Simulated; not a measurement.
All numbers below come from an electronic-structure code, DFT PBE, scalar-relativistic, plane waves, PAW. All cells share a 420 eV cutoff and Γ-centred k meshes spaced at most about 0.3 Å⁻¹ (about 0.25 or finer for metals, 2π included). No spin polarisation.

Temperature and zero-point effects are left out.

Task: Order these relaxed structures of ZnSbO2 by energy, lowest first, with the energy over the lowest of them.
A.

```xyz
4
Lattice="3.0832 -3.1454 0.0000 3.0832 3.1454 0.0000 0.0000 0.0000 3.1012" Properties=species:S:1:pos:R:3 pbc="T T T"
Zn    3.0832    0.0000    0.0000
Sb    0.0000    0.0000    0.0000
O     4.4916    0.0000    1.5506
O     1.6748    0.0000    1.5506
```

B.

```xyz
8
Lattice="3.2056 0.0000 0.0000 -1.6028 2.7761 0.0000 0.0000 0.0000 12.5821" Properties=species:S:1:pos:R:3 pbc="T T T"
Zn    0.0000    0.0000    0.0000
Zn    0.0000    0.0000    6.2910
Sb    0.0000    1.8507    3.1455
Sb    1.6028    0.9254    9.4366
O     0.0000    1.8507    1.0748
O     1.6028    0.9254    7.3659
O     0.0000    1.8507    5.2162
O     1.6028    0.9254   11.5073
```

C.

```xyz
4
Lattice="2.8467 0.0000 0.0000 0.0000 2.8467 0.0000 0.0000 0.0000 6.1905" Properties=species:S:1:pos:R:3 pbc="T T T"
Zn    0.0000    0.0000    3.0952
Sb    0.0000    0.0000    0.0000
O     1.4234    1.4234    1.8385
O     1.4234    1.4234    4.3519
```

Result: B (0 meV/atom), A (312 meV/atom), C (681 meV/atom). Forms: B P6_3/mmc; A Cmmm; C P4/mmm. Counting O atoms around Sb and Zn (those within 1.25 times the shortest such distance or 1.15 times the sum of covalent radii; the shortest distance is added where it exceeds 1.18 times the sum of covalent radii): B has Zn 6, Sb 2; A has Zn 4, Sb 4; C has Zn 8 from 2.4 Å, Sb 8 from 2.7 Å. C holds Sb–Sb nets (shortest 2.85 Å) (bonds between like non-metal atoms; other contacts aren't counted). All come from invented guesses. Shaken at random and relaxed again, A falls into a cell with space group P1 (No. 1), 0.36 eV/atom lower and the lowest form computed, so it is a saddle point or a shallow minimum.

Spin–orbit coupling, which can matter for Sb, is left out. In Cmmm, P4/mmm an odd number of electrons in the primitive cell allows no gap without spin; a larger cell or a magnetic state could open one. Cells without such a test can be saddle points. Some candidate types were left out of the draw beforehand, so a known form may be missing.
